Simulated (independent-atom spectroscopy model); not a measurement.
Ion backscattering of Fe₂Mo₄C

Material: Fe₂Mo₄C, density 9.255 g/cm³ (from a DFT-relaxed cell). Calculated for a thin film: kinematic factor at the mean atomic weight, Rutherford cross section in the laboratory frame with L'Ecuyer screening, area = atoms × cross section. Energy loss, isotope splitting and nuclear resonances are left out, resolution is ideal, and atoms about as light as the ion give no peak.

Conditions: 2 MeV ⁴He ions, scattering angle 170°.

```
energy (keV)  assignment  relative intensity  kinematic factor  cross section (b/sr)
         505           C                0.41            0.2526                0.0375
        1504          Fe                19.1            0.7520                 0.877
        1695          Mo               100.0            0.8473                  2.30
```

Task: How do the shares of the listed intensity compare with the atomic fractions?

Result: Mo: 83.7 % of the intensity, 57.1 % of the atoms; Fe: 16.0 % of the intensity, 28.6 % of the atoms; C: 0.3 % of the intensity, 14.3 % of the atoms. The Rutherford cross section grows roughly as Z².
